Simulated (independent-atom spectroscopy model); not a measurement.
Simulated ion backscattering from a thin film (Rutherford cross sections with L'Ecuyer screening, mean atomic weights, no energy loss or resonances); ideal resolution, and atoms about as light as the ion give no peak. Conditions: 3 MeV ⁷Li ions, scattering angle 165°.

Question: Which composition gives this spectrum?

```
energy (keV)  relative intensity
         868                 4.2
        2122               100.0
        2544                63.1
```

In this model the signal per atom, relative to the largest, is 0.0220 for the peak at 868, 0.264 for the peak at 2122, 1.00 for the peak at 2544.

A. Na₃ErBr₆
B. Na₂ErBr₅
C. Na₂Er₂Br₇
D. Na₂ErBr₄

Answer: A. Assignments: 868 Na, 2122 Br, 2544 Er. Intensity over signal per atom gives Na 4.2/0.0220 ≈ 190, Br 100.0/0.264 ≈ 380, Er 63.1/1.00 ≈ 63, in the ratio 3 : 6 : 1.
